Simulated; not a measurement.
An input:

Input:
```yaml
crystal:
  lattice:
    - [3.3078455109, 0.0, 0.0]
    - [0.0, 3.3078455109, 0.0]
    - [0.0, 0.0, 3.3078455109]
  atoms:
    - { symbol: In, position: [0.0, 0.0, 0.0] }
    - { symbol: Pd, position: [0.5, 0.5, 0.5] }
kpoints:
  mp_grid: { grid: [12, 12, 12] }
basis: { xc_grid: 2 }
hamiltonian:
  xc: pbe
  pseudopotentials: { kind: paw }
scf:
  occupations: { method: gaussian, width: 0.1 }
relax:
  f_tol: 0.01
  max_steps: 60
  cell: { stress_tol: 0.015 }
output: { eigenvalues: true }
```

Problem. How many symmetry operations and irreducible k-points will the run report?

Solution. 48 operations, 84 of 1728 k-points.

Problem. With a cutoff of 420 eV, how many plane waves at Γ?

Solution. 739.

It took very roughly 17 core-seconds on shared server cores.

Space group Pm-3m (CsCl type). The cell was relaxed with PBE under the symmetry of its start. The run is not spin-polarised.

Potentials: the later of the program's two PAW sets.

The program is a plane-wave DFT code.
